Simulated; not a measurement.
Each is relaxed and computed with DFT-LDA with PAW potentials. Which is the only one with a clear gap (above 0.1 eV)?
A. LuAlB4, Cmmm (Pearson symbol oS24)
B. SrP3, C2/m (Pearson symbol mS32)
C. BP, zinc blende
D. YP5, P2_1/m (Y on 2e, P on 2e, P on 4f, P on 4f)

C, BP, zinc blende. BP: gap 1.14 eV (indirect); SrP3: borderline, no clear gap (0.05 eV on the k-mesh, which is an upper bound; LDA tends to make gaps too small); YP5: metal; LuAlB4: metal. Standing as an ambient phase not checked: SrP3, C2/m (Pearson symbol mS32); YP5, P2_1/m (Y on 2e, P on 2e, P on 4f, P on 4f); LuAlB4, Cmmm (Pearson symbol oS24). All cells were relaxed under the symmetry of their starts (and spin orders); stability against distortions was not tested throughout. Rows with no word on spin ran without spin polarisation. Spin–orbit coupling is left out wherever it is not named.

Potentials: the later of the program's two PAW sets.
